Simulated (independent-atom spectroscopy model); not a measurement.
# SbS₂NCl₆: microprobe k-ratios

Material: SbS₂NCl₆, density 2.614 g/cm³ (from a cell in the Crystallography Open Database). k-ratios are calculated against notional pure-element standards by Monte Carlo with 8000 tracks; absorption is included, secondary fluorescence is not, and H to Be give no line. Absorption of lines under 1 keV comes from tables that are poor there, so their k-ratios are uncertain by tens of per cent; lines near an edge of the matrix are ill-defined too.

Beam 25 keV at normal incidence, take-off angle 40°.

| line | mass share (%) | k-ratio | k / mass fraction | escaping fraction | mean depth (nm) |
| --- | --- | --- | --- | --- | --- |
| Sb Lα | 29.5 | 0.213 | 0.72 | 0.66 | 1500 |
| S Kα | 15.5 | 0.140 | 0.90 | 0.70 | 1600 |
| N Kα | 3.4 | 0.00368 | 0.11 | 0.03 | 1800 |
| Cl Kα | 51.6 | 0.412 | 0.80 | 0.67 | 1600 |

Run: 1.3 s of CPU time on 1 thread of Intel(R) Xeon(R) Processor @ 2.60GHz (shared host), peak memory 0.87 GiB. The time includes the standards where they had not yet been cached.
